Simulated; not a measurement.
Space group Pm-3m (No. 221); a = 3.217 Å, b = 3.217 Å, c = 3.217 Å, α = 90.00°, β = 90.00°, γ = 90.00°

```
atom  site  symmetry       x       y       z
----  ----  --------  ------  ------  ------
Nb      1a      m-3m  0.0000  0.0000  0.0000
As      1b      m-3m  0.5000  0.5000  0.5000
```

All Nb atoms are moved by 0.15 Å along [100], the rest is kept.

Which space group has the crystal after this change?

Tetragonal, point group 4mm (order 8, from 48), Pearson symbol tP2. (No energy is implied.) Sites in one of the equivalent settings:

Space group P4mm (No. 99); a = b = c = 3.217 Å, α = β = γ = 90.00°

| atom | site | symmetry | x | y | z |
|---|---|---|---|---|---|
| Nb | 1a | 4mm | 0.0000 | 0.0000 | 0.0466 |
| As | 1b | 4mm | 0.5000 | 0.5000 | 0.5000 |

Cell and atoms are relaxed ones (PBE, not spin-polarised, no dispersion term). The cell is a decorated prototype, which may or may not be a known phase. (spglib and pymatgen; tolerance 0.01 Å.)
